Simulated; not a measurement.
## Is this Zr3TiC4 stable against decomposition?

Theory: DFT PBE, scalar-relativistic, plane waves, PAW. All cells share a 420 eV cutoff and Γ-centred k meshes spaced at most about 0.3 Å⁻¹ (about 0.25 or finer for metals, 2π included). No spin polarisation.

Energies over the elements count from the elements' standard structures at the same level, with no fitted energy shifts.

These are static total energies at zero pressure. The reference form of C is held partly by dispersion forces, which this level lacks.

The competitors are the elements and 10 reference phases of this chemical system (from databases or known types, among them Ti2C, Ti3C2, Ti8C5, TiC, Zr10C9, ZrC, ZrTi, ZrTi2), relaxed at the same level; other known phases may be missing.

The candidate was reached from: Zr and Ti ordered on rock salt sites.

```cif
data_structure
_symmetry_space_group_name_H-M 'Pmmm'
_symmetry_Int_Tables_number 47
_cell_length_a 3.2714
_cell_length_b 4.6335
_cell_length_c 6.5380
_cell_angle_alpha 90.000
_cell_angle_beta 90.000
_cell_angle_gamma 90.000
_cell_volume 99.10
loop_
_atom_site_label
_atom_site_type_symbol
_atom_site_symmetry_multiplicity
_atom_site_Wyckoff_symbol
_atom_site_fract_x
_atom_site_fract_y
_atom_site_fract_z
_atom_site_occupancy
Zr1 Zr 2 q 0.00000 0.00000 0.74585 1
Zr2 Zr 1 f 0.50000 0.50000 0.00000 1
Ti1 Ti 1 h 0.50000 0.50000 0.50000 1
C1 C 2 r 0.00000 0.50000 0.26109 1
C2 C 1 b 0.50000 0.00000 0.00000 1
C3 C 1 d 0.50000 0.00000 0.50000 1
```

Problem. Is it stable, and against what?

Solution. Not stable. Its formation energy is -0.797 eV/atom. The lowest competing mixture at this composition is this:

```
phase      space group         source  share of atoms  ΔE_f (eV/atom)
  TiC  Fm-3m (No. 225)  textbook type          0.2500          -0.831
  ZrC  Fm-3m (No. 225)  textbook type          0.7500          -0.858
```

The mixture lies at -0.851 eV/atom, and the candidate lies 54 meV/atom above it (55 meV/atom from unrounded values). The candidate matches no cell in the subsets of the Crystallography Open Database and the Materials Project at hand. It is metastable at best. Checks: no imaginary mode on a 2×2×1 q mesh.
